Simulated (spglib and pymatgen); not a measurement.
## MgTl in Pm-3m

```cif
data_MgTl
_chemical_formula_sum 'Mg1 Tl1'
_space_group_name_H-M_alt 'Pm-3m'
_space_group_IT_number 221
_space_group_name_Hall '-P 4 2 3'
_cell_length_a 3.63780
_cell_length_b 3.63780
_cell_length_c 3.63780
_cell_angle_alpha 90.000
_cell_angle_beta 90.000
_cell_angle_gamma 90.000
loop_
_atom_site_label
_atom_site_type_symbol
_atom_site_symmetry_multiplicity
_atom_site_Wyckoff_symbol
_atom_site_fract_x
_atom_site_fract_y
_atom_site_fract_z
_atom_site_occupancy
Mg1 Mg 1 a 0.00000 0.00000 0.00000 1
Tl1 Tl 1 b 0.50000 0.50000 0.50000 1
```

Describe the stacking of atomic layers parallel to (211) and the surface mesh of an ideal cut.

Surface mesh 5.145 Å × 6.301 Å, angle 90.0°, area 32.42 Å². The stacking repeats (up to a lateral shift) every 1.485 Å. Layers (atoms within 0.1 Å grouped), per mesh:

```
layer  height (Å)  atoms  gap to next (Å)
-----  ----------  -----  ---------------
1            0.00  Mg Tl             1.49
```

Coordinates from mp-11498 of the Materials Project (computed, not measured). By spglib and pymatgen, symprec 0.01 Å.
